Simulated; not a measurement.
With DFT-PBEsol with PAW potentials, LiTaO$_{3}$ in the tetragonal phase (P4mm; Ta on 1b, Li on 1a, O on 1b, O on 2c) relaxes to a = 3.920 Å, c = 3.999 Å. Its formation energy from the elements is -2.65 eV/atom, with no fitted shifts.

It is gapped at this level: 2.21 eV (indirect). The valence maximum lies at R and the conduction minimum at Γ. Gap from PBEsol with spin–orbit coupling: 2.19 eV. Electrons at the band edge weigh 0.31, 0.31, 14 mₑ (principal values).

The relaxed-ion elastic constants in GPa are C11 = 353, C12 = 45.2, C13 = 98.9, C33 = 240, C44 = 46.4, C66 = 98.1. The elastic constants imply a Debye temperature near 500 K. Perturbation theory gives ε∞ = 4.55 (xx = yy), 4.36 (zz). Letting the ions move raises it to ε0 = 39.0 (xx = yy), 15.0 (zz). Born charges are Ta +7.33, Li +1.08, O -2.90 to -2.60 e. Without the LO–TO term the highest mode at Γ lies at 692 cm⁻¹.

The start of the workflow was typed in or built on a structure type; neither database checked (COD, Materials Project) lists it. It is not the phase usual at ambient conditions (space group No. 161). The PBEsol relaxation kept the symmetry of its start; whether a distortion lowers the energy is not shown. No spin polarisation was allowed. The references are the lowest solids computed at this level, not always the standard phases (solids in place of the gases). Spin–orbit coupling is left out wherever it is not named.

Potentials: the earlier of the program's two PAW sets. The files were generated under PBE; for other functionals the program regenerates the frozen cores, and for LDA and PBEsol the local potential too.
